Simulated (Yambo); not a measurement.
**Bethe-Salpeter results for Rb2O**

```xyz
3
Lattice="2.3059 1.3313 3.7835 -2.3059 1.3313 3.7835 0.0000 -2.6626 3.7835" Properties=species:S:1:pos:R:3 pbc="T T T"
O      0.0000     0.0000     0.0000
Rb     0.0000     0.0000     2.8364
Rb     0.0000     0.0000     8.5142
```

Cell and atoms were relaxed with LDA from Materials Project entry mp-753746, within its symmetry.

BSE in Yambo on LDA (pw.x of Quantum ESPRESSO, ONCV potentials, without SOC) bands: 6×6×6 mesh, 3 valence and 9 conduction bands, static screening with 47 bands and a 4 Ry block, scissor 1.46 eV, Tamm-Dancoff; field along x.

```csv
state,energy (eV),states within 2 meV,relative strength,class,main transitions
1,3.38,3,< 0.01,dark,several band pairs
2,3.42,2,1.00,strong,several band pairs
3,3.42,1,< 0.01,dark,VB−2 → CB (78 %)
4,3.48,3,0.02,weak,several band pairs
5,3.67,2,< 0.01,dark,VB → CB (72 %)
6,3.70,1,< 0.01,dark,VB → CB (61 %)
7,3.73,1,< 0.01,dark,several band pairs
8,3.73,2,< 0.01,dark,several band pairs
9,3.75,3,< 0.01,dark,several band pairs
10,3.77,3,0.81,strong,several band pairs
```

These are vertical excitations (zero momentum); the indirect quasiparticle gap, about 2.98 eV, is smaller than the direct one (3.90 eV on the GW mesh). The direct quasiparticle gap on this mesh is 3.90 eV; counted from there, state 1 is bound by 0.52 eV. On a 4×4×4 mesh the same difference is 0.65 eV, so it isn't converged.

Spin singlets only. Strengths are relative to the strongest of the lowest states of this run; strong means a line over 3 % of the spectrum's maximum, dark under 0.03 %. Absolute energies carry the error of the G0W0 scissor, whose convergence isn't established; the long-wavelength screening was taken along (1,1,1) although the crystal is anisotropic.

The structure is a Materials Project entry; no match was found in the copy of COD used, and its stability was not checked.
